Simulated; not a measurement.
## RaSe in the WC-type structure

Computed with an electronic-structure code (plane waves, PAW, 600 eV cutoff): PBE, scalar-relativistic, no spin polarisation, 6×6×6 k-mesh, Gaussian smearing of 0.05 eV; PAW files: the program's generated set soft_2.

```yaml
crystal:
  lattice:
    - [4.65632, 0.00000, 0.00000]
    - [-2.32816, 4.03249, 0.00000]
    - [0.00000, 0.00000, 4.24885]
  atoms:
    - { symbol: Ra, position: [0.00000, 0.00000, 0.00000] }
    - { symbol: Se, position: [0.66667, 0.33333, 0.50000] }
```

This is a trial structure: the heavier alkaline earths' oxides and chalcogenides take the rock-salt structure.

The cell above was scaled in volume, and shape and atoms were relaxed at each volume within its symmetry. Energies are counted from the cell above.

```
V (Å³/atom)  ΔE (meV/atom)  P from the stress (GPa)
     37.696          12.84                     1.98
     38.294           6.61                     1.37
     39.092           1.62                     0.66
     39.889           0.00                     0.00
     40.687           1.47                    -0.58
     41.485           5.72                    -1.12
     42.682          16.63                    -1.80
     43.878          32.38                    -2.40
```

Question: Do the energies and the pressures agree? Compare −ΔE/ΔV between neighbouring points (1 meV/Å³ = 0.1602 GPa) with the mean of their pressures.

Answer: 
```csv
interval (Å³/atom),−ΔE/ΔV (GPa),mean P (GPa)
37.70 to 38.29,1.7,1.7
38.29 to 39.09,1.0,1.0
39.09 to 39.89,0.3,0.3
39.89 to 40.69,-0.3,-0.3
40.69 to 41.49,-0.9,-0.8
41.49 to 42.68,-1.5,-1.5
42.68 to 43.88,-2.1,-2.1
```
They differ by 0.01 GPa at most.

Question: What do the two routes give for V0, B0 and B0′?

Answer: A third-order Birch–Murnaghan fit of the energies: V0 = 39.89 Å³/atom, B0 = 31 GPa, B0′ = 4.2. A polynomial of P in ln V, with B = −dP/d ln V at P = 0: V0 = 39.89 Å³/atom, B0 = 31 GPa, B0′ = 4.3.

B0·V0 = 30.8 GPa × 39.89 Å³ = 7.66 eV/atom sets the scale: near the minimum ΔE ≈ ½ B0 V0 x², with x = V/V0 − 1, and a pressure of 0.3 GPa squeezes the volume by about 1 %. At the ends of the curve: x = −5.5 % predicts 11.6 meV/atom and the run gives 12.8; x = +10.0 % predicts 38.2 meV/atom and the run gives 32.4. The lopsidedness is anharmonic: atoms resist being pushed together more than being pulled apart.

For elements this heavy, spin–orbit coupling would shift levels and gaps; it isn't included here.

Wall times with 2 atoms in the input, where recorded: PBE fixed-volume relaxation (7 runs), 7.2 to 11 s each; PBE single point, 25 s. They ran on 2 threads of AMD EPYC 7B13 (Zen 3). Launch command: `dft run input.yaml --threads 2 --pin off --max-ram 3072MiB --backend cpu --events-out ev --progress --plain --runs-dir out`. This isn't a like-for-like benchmark. The hosts were shared, so the times are rough. The program was a development build.
